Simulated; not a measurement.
V$_{3}$Si (A15, Cr3Si type)

```xyz
8
Lattice="4.6776 0.0000 0.0000 0.0000 4.6776 0.0000 0.0000 0.0000 4.6776" Properties=species:S:1:pos:R:3 pbc="T T T"
V      1.1694     0.0000     2.3388
V      3.5082     0.0000     2.3388
V      0.0000     2.3388     1.1694
V      0.0000     2.3388     3.5082
V      2.3388     1.1694     0.0000
V      2.3388     3.5082     0.0000
Si     0.0000     0.0000     0.0000
Si     2.3388     2.3388     2.3388
```

This relaxed cell (volume V₀) is scaled evenly in all directions, its shape held. Symmetry pins the atoms to their sites.

Computed with r2SCAN (plane waves to 500 eV, PAW, scalar-relativistic). k mesh 10×10×10 (Γ-centred), Fermi-Dirac smearing 0.05 eV. Energies are smeared free energies. Compression counts positive. Left out: 2 of 9 points, with atoms too close for the PAW data. Relaxed V3Si ends ferromagnetic. V3Si was relaxed with its symmetry unable to fall. The magnetic order is the one the run started from; other orders were not tried. ΔE is measured from the relaxed starting cell. The last digit holds for this mesh only.

```csv
V (Å³/atom),ΔE (meV/atom)
12.154,22.3
12.473,withheld
12.793,0.0
13.113,4.9
13.433,18.9
13.753,40.8
14.073,69.9
```

**Question.** Fit a third-order Birch-Murnaghan form (E₀, V₀, B₀, B₀′ free) to the given rows and predict ΔE at V = 12.473.

**Answer.** Least squares on the 6 given rows: ΔE = E₀ + (9V₀B₀/16)·y²·[2 + (B₀′ − 4)y], y = (V₀/V)^(2/3) − 1, with V₀ = 12.794 Å³/atom, B₀ = 205.1 GPa (160.2 GPa = 1 eV/Å³; the term in eV is multiplied by 1000), B₀′ = 3.98, E₀ = 0.01 meV/atom; root-mean-square residual 0.03 meV/atom. At 12.473 the fit gives 5.4 meV/atom; the calculation gives 5.3 meV/atom, so the interpolation is off by 0.1 (+1.9 %). For the pressure the fit gives 5.5 GPa against the computed 5.5 GPa.

(Under strain, the slope of the energy per volume gives the stress and its curvature an elastic modulus.)
